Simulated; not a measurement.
Unnamed-code input:

Unnamed-code input:
```yaml
crystal:
  lattice:
    - [3.6669327428, 0.0, 0.0]
    - [0.0, 3.6669327428, 0.0]
    - [0.0, 0.0, 3.6669327428]
  atoms:
    - { symbol: Fe, position: [0.0, 0.5, 0.5] }
    - { symbol: Fe, position: [0.5, 0.0, 0.5] }
    - { symbol: Fe, position: [0.5, 0.5, 0.0] }
    - { symbol: Pt, position: [0.0, 0.0, 0.0] }
kpoints:
  mp_grid: { grid: [11, 11, 11] }
  band_path:
    path:
      - [[0.0, 0.0, 0.0], [0.0, 0.5, 0.0], [0.5, 0.5, 0.0], [0.0, 0.0, 0.0], [0.5, 0.5, 0.5], [0.0, 0.5, 0.0]]  # Γ-X-M-Γ-R-X
      - [[0.5, 0.5, 0.5], [0.5, 0.5, 0.0]]  # R-M
    npoints: 18
basis: { xc_grid: 2 }
hamiltonian:
  xc: pbesol
  pseudopotentials: { kind: paw }
magnetization: { spin_polarized: true }
scf:
  n_extra_bands: 13
  convergence: { dr2_threshold: 0.0000000001 }
  occupations: { method: gaussian, width: 0.1 }
checkpoint: { write: metal.run }
output:
  forces: true
  stress: true
  eigenvalues: true
  cutoff_correction: 700 eV
  dos:
    e_range: [-15.0, 12.0]
    de: 0.05
    nscf_kmesh: { grid: [17, 17, 17] }
    projected: { site_lists: { cell: [Fe, Pt] } }
```

Output (shortened):

```
Pseudopotentials: kind: paw
Pseudopotential: Fe, paw, valence charge 16
Pseudopotential: Pt, paw, valence charge 18
Functional definition: PBEsol
Crystal: 4 atoms, lattice volume = 49.307 Å³
Basis set: ecut = 420 eV, 949 PW (Γ), exchange–correlation on 50×50×50 points (8 copies of the dense FFT grid, shifted against one another)
Bands: 46, of which v1, the nominal top of the filled ones, is band 33 counted from 1 (32 counted from 0)
Symmetry: 48 space group operations
Space group: Pm-3m (ITA 221), of the structure as read, at distance tolerance 3.7e-5 Å
k-points: 56 of 1331
PAW frozen core: Fe, regenerated for the run's functional, and the local potential with it
PAW frozen core: Pt, regenerated for the run's functional, and the local potential with it
Initial density: superposition of atomic densities (chi_scale 0.1, normalization cell)
Initial wavefunctions: pseudopotential atomic-orbital guess
Eigensolver: davidson
Functional: x = pbesol(κ = 0.804, μ = 0.12345679012345678), c = pbesol(β = 0.046)
SCF iter   1: F=—  HF=-25730.571300 eV  |F-HF|=—  |Δ(HF+E_count)|=         —  Δρ=8.06e-2 (↑8.06e-2 ↓5.28e-2)  dr2=6.50e0  dr2_m=4.34e-1  M=6.212 μB ∫|m|=6.348 μB  β_m=0.30  ethr=3.10e-3  ⟨swp⟩=5.3  Hψ=16594  notcnv=0  defer=80
Mixer restart at iter 1: flushing history
all-band conjugate gradients solve this SCF's bands
preconditioner: auto → Kerker (q_TF=auto, 2.864 Å⁻¹)
spin=Collinear: Kerker preconditioning applied to the charge; magnetization (m = ρ↑ − ρ↓) channel mixes plain (no charge-response kernel on spin).
SCF iter   2: F=—  HF=-25729.406639 eV  |F-HF|=—  |Δ(HF+E_count)|=    1.16e0  Δρ=4.89e-2 (↑3.45e-2 ↓4.89e-2)  dr2=2.67e0  dr2_m=3.83e-1  M=7.527 μB ∫|m|=7.683 μB  β_m=0.36  ethr=3.10e-3  ⟨swp⟩=2.4  Hψ=8198  notcnv=0  defer=545
SCF iter   3: F=—  HF=-25729.868556 eV  |F-HF|=—  |Δ(HF+E_count)|=   4.62e-1  Δρ=3.32e-2 (↑3.08e-2 ↓3.32e-2)  dr2=1.34e0  dr2_m=2.85e-1  M=7.691 μB ∫|m|=7.887 μB  β_m=0.60  ethr=3.10e-3  ⟨swp⟩=2.0  Hψ=6045  notcnv=0  defer=545
SCF iter   4: F=—  HF=-25730.483551 eV  |F-HF|=—  |Δ(HF+E_count)|=   6.15e-1  Δρ=1.36e-2 (↑1.36e-2 ↓9.58e-3)  dr2=1.10e-1  dr2_m=4.71e-2  M=7.739 μB ∫|m|=8.026 μB  β_m=0.77  ethr=2.03e-3  ⟨swp⟩=2.3  Hψ=8565  notcnv=0  defer=526
SCF iter   5: F=—  HF=-25730.524302 eV  |F-HF|=—  |Δ(HF+E_count)|=   4.08e-2  Δρ=1.14e-2 (↑1.14e-2 ↓4.67e-3)  dr2=2.19e-2  dr2_m=2.76e-2  M=7.840 μB ∫|m|=8.157 μB  β_m=0.84  ethr=1.67e-4  ⟨swp⟩=2.5  Hψ=7824  notcnv=0  defer=526
SCF iter   6: F=—  HF=-25730.519910 eV  |F-HF|=—  |Δ(HF+E_count)|=   4.39e-3  Δρ=5.53e-3 (↑4.01e-3 ↓5.53e-3)  dr2=2.07e-3  dr2_m=9.98e-3  M=7.826 μB ∫|m|=8.147 μB  β_m=0.85  ethr=3.31e-5  ⟨swp⟩=2.4  Hψ=8815  notcnv=0  defer=526
SCF iter   7: F=—  HF=-25730.519768 eV  |F-HF|=—  |Δ(HF+E_count)|=   1.42e-4  Δρ=3.27e-3 (↑3.27e-3 ↓2.24e-3)  dr2=4.58e-4  dr2_m=3.38e-3  M=7.856 μB ∫|m|=8.181 μB  β_m=0.93  ethr=3.13e-6  ⟨swp⟩=2.0  Hψ=7403  notcnv=0  defer=526
SCF iter   8: F=—  HF=-25730.519461 eV  |F-HF|=—  |Δ(HF+E_count)|=   3.07e-4  Δρ=1.89e-3 (↑1.89e-3 ↓1.21e-3)  dr2=2.01e-4  dr2_m=1.07e-3  M=7.857 μB ∫|m|=8.182 μB  β_m=0.96  ethr=6.94e-7  ⟨swp⟩=2.0  Hψ=6833  notcnv=0  defer=526
SCF iter  15: F=-25730.519326 eV  HF=-25730.519326 eV  |F-HF|=5.82e-11  |Δ(HF+E_count)|=  2.55e-11  Δρ=2.20e-7 (↑1.14e-7 ↓2.20e-7)  dr2=6.65e-11  dr2_m=1.87e-12  M=7.862 μB ∫|m|=8.189 μB  ethr=1.00e-12  ⟨swp⟩=7.8  Hψ=20906  notcnv=0
SCF 1 converged in 15 iterations: F = -25730.519326 eV  dr2 = 6.65e-11
NSCF: frozen V_eff on 110 k-points
NSCF: frozen V_eff on 165 k-points
SCF converged after 15 iterations
Magnetization: 7.8624 μB (36.9312 up, 29.0688 down)
Absolute magnetization: 8.1908 μB (∫|ρ↑−ρ↓|, with the PAW one-centre terms)
Spin contamination: 0.1596 ħ² per cell (⟨S²⟩ above its minimum at these occupations)
Per-site moments (μB) at R_I (Å): [(2.545433500209163, 1.0695766160429072), (2.5454335002091586, 1.0695766160429072), (2.5454335002091595, 1.0695766160429072), (0.34032784641896624, 1.0695766160429072)]
Free energy (F): -25730.519326 eV
Harris-Foulkes:  -25730.519326 eV  (|F-HF|=5.82e-11)
Internal energy: -25730.495754 eV  (E = F + TS)
E sigma→0 (E₀):  -25730.507540 eV
Entropy (-TS):   -0.023573 eV (-5.893 meV/atom)
Estimated correction to a cutoff of 700 eV: -0.010695 eV
Fermi energy:    20.005334 eV
--- Per-component energies (eV) ---
  E_band       = -760.316361
  E_kinetic    = 1687.909960
  E_local      = -7697.769381  (includes V_loc(G=0)·N_el)
  E_nonlocal   = 867.508902
  E_hartree    = 3163.347680
  E_xc         = -611.771981
  E_vxc        = -756.785456  (∫ρ·V_xc dr)
  E_paw        = -13323.950488  (= ΣΔE_a)
  E_vpaw       = -1187.878008  (= ΣTr[D̂ρ^β])
  E_aug_tail   = 0.002650  (compensation charges beyond the density's cutoff)
  E_ewald      = -9816.597682
  E_core_change = 0.824586  (= ΣΔE_core)
  E_smearing   = -0.023573  (= −TS)
  E_closure    =  0.000000  (closes the sum)
  Σ components = -25730.519326   (vs F -25730.519326, Δ=0.00e0)
  [band-id]    e_kinetic+e_local+e_nonlocal+2·e_hartree+e_vxc+e_vpaw+e_augmentation_tail = -760.315972   (vs E_band -760.316361, Δ=3.89e-4)
--- Forces (eV/Å), atoms counted from 1 ---
  atom   1  Fe     0.00000000     0.00000000     0.00000000
  atom   2  Fe     0.00000000     0.00000000     0.00000000
  atom   3  Fe     0.00000000     0.00000000     0.00000000
  atom   4  Pt     0.00000000     0.00000000     0.00000000
  max |Σ_I F_I| component: 0.0 eV/Å
--- Stress (GPa, compression-positive) ---
       -0.002449       0.000000       0.000000
        0.000000      -0.002449       0.000000
        0.000000       0.000000      -0.002449
  P = ⅓ Tr σ = -0.0024 GPa (-0.024 kbar)
  The stress holds the Pulay correction. Without it, at fixed plane waves, as pw.x and ABINIT print it: P = -0.0912 GPa
  The stress includes an estimate of the error left by incomplete SCF convergence (largest component  0.0000 GPa …
--- Band table (eV; the first three rows and the last of 112) ---
  k-point 0 ↑: bands = ["-78.8594", "-67.9766", "-67.9245", "-67.9245", "-34.2648", "-34.2648", "-34.2648", "-34.1572", "-34.1572", "-34.1572", "-33.9731", "-33.9731", "-33.9731", "-33.0289", "-33.0289", "-33.0289", "10.5696", "13.5775", "13.5775", "14.5658", "14.5658", "14.5658", "14.9663", "17.3161", "17.3161", "17.3161", "18.5128", "18.5128", "19.2254", "19.6595", "19.6595", "19.7594", "19.7594", "19.7594", "20.2217", "20.2217", "20.2217", "22.1446", "22.1446", "22.1446", "28.3758", "30.6633", "30.6633", "32.4063", "32.4063", "32.4063"]
  k-point 1 ↑: bands = ["-78.8593", "-67.9757", "-67.9254", "-67.9245", "-34.2617", "-34.2617", "-34.2601", "-34.1579", "-34.1579", "-34.1574", "-33.9761", "-33.9745", "-33.9745", "-33.0319", "-33.0300", "-33.0300", "10.6795", "13.6334", "13.6441", "14.6006", "14.6152", "14.6152", "15.0100", "17.2673", "17.3517", "17.3517", "18.4635", "18.5309", "19.1829", "19.5209", "19.5209", "19.5851", "19.6115", "19.7596", "19.9626", "19.9626", "20.2203", "21.6496", "22.6397", "22.6397", "28.6262", "30.5858", "31.0105", "32.3232", "32.4054", "32.4054"]
  k-point 2 ↑: bands = ["-78.8593", "-67.9730", "-67.9281", "-67.9245", "-34.2527", "-34.2527", "-34.2471", "-34.1604", "-34.1604", "-34.1580", "-33.9849", "-33.9782", "-33.9782", "-33.0399", "-33.0331", "-33.0331", "11.0010", "13.7912", "13.8249", "14.7006", "14.7615", "14.7615", "15.1357", "17.1298", "17.4561", "17.4561", "18.3207", "18.5837", "18.8435", "18.8435", "19.0458", "19.3711", "19.4922", "19.6560", "19.6560", "19.7599", "20.2167", "20.5292", "23.6350", "23.6350", "28.9716", "30.3732", "31.8912", "32.0561", "32.0561", "32.1462"]
  k-point 55 ↓: bands = ["-78.6354", "-65.0143", "-65.0132", "-65.0132", "-32.8344", "-32.8344", "-32.8327", "-31.3897", "-31.3654", "-31.3631", "-31.3631", "-31.2038", "-31.2038", "-31.2031", "-31.0918", "-31.0918", "14.4085", "14.4403", "14.4403", "15.3615", "17.0248", "17.0248", "18.9986", "19.1512", "19.1512", "19.5782", "19.5964", "19.5964", "19.6329", "19.8125", "19.8214", "19.8214", "21.8850", "21.8850", "22.0496", "22.0496", "22.1617", "22.2538", "22.2674", "22.2674", "26.3315", "28.2287", "28.2287", "28.4728", "37.8456", "37.8456"]
  band table: 46 of 46 bands, residual norms ≤ 1.0e-3 eV
```

Cost: very roughly 80 core-seconds on shared cores.

The first step of the workflow began from a Materials Project structure, measured or hypothetical; the Crystallography Open Database files this formula in space group No. 221, but the cells were not matched. Whether it is the stable phase at ambient conditions was not checked. The cell was relaxed with PBEsol under the symmetry of its start; whether a distortion lowers the energy is not shown. The run started spin-polarised, from site moments left out of the input above, and ended ferromagnetic. This order was chosen from 4 collinear starts compared on coarse meshes (ties went to the first, and starts can fall back to one state), not a proven ground state. Spin–orbit coupling is left out wherever it is not named.

Potentials: the later of the program's two PAW sets.

The unnamed code is a plane-wave DFT program.
